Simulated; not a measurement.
**How far is this Cd3Te from the hull?**

These are results of DFT PBE, scalar-relativistic, plane waves, PAW, not measurements. All cells share a 420 eV cutoff and Γ-centred k meshes spaced at most about 0.3 Å⁻¹ (about 0.25 or finer for metals, 2π included). No spin polarisation.

Formation energies are uncorrected and refer to the elements' standard structures at the same level.

Temperature and zero-point effects are left out. These runs have no spin–orbit coupling, which can matter for Te. The reference form of Te is held partly by dispersion forces, which this level lacks.

The competitors are the elements and 2 reference phases of this chemical system (from databases or known types: CdTe, CdTe2), relaxed at the same level; other known phases may be missing.

The candidate was reached from: Fe3Cu type (Cmmm).

```cif
data_structure
_symmetry_space_group_name_H-M 'Cmmm'
_symmetry_Int_Tables_number 65
_cell_length_a 4.2564
_cell_length_b 5.4227
_cell_length_c 9.0322
_cell_angle_alpha 90.000
_cell_angle_beta 90.000
_cell_angle_gamma 90.000
_cell_volume 208.48
loop_
_atom_site_label
_atom_site_type_symbol
_atom_site_symmetry_multiplicity
_atom_site_Wyckoff_symbol
_atom_site_fract_x
_atom_site_fract_y
_atom_site_fract_z
_atom_site_occupancy
Cd1 Cd 4 l 0.50000 0.00000 0.73518 1
Cd2 Cd 2 d 0.00000 0.00000 0.50000 1
Te1 Te 2 a 0.00000 0.00000 0.00000 1
```

The lowest competing mixture at this composition:

```
phase      space group   source  share of atoms  ΔE_f (eV/atom)
   Cd                -  element          0.5000         -0.0060
 CdTe  F-43m (No. 216)      COD          0.5000          -0.464
```

The lowest database cell of Cd (-0.0060) lies slightly below the reference, hence the non-zero entry.

Question: What are the hull's energy here, the candidate's formation energy and its margin?

Answer: The hull lies at -0.235 eV/atom, the weighted sum of the last column. The candidate has 0.063 eV/atom, which is 0.30 eV/atom above it. The candidate matches no cell in the subsets of the Crystallography Open Database and the Materials Project at hand. A phase this far over the hull is unlikely to be made.
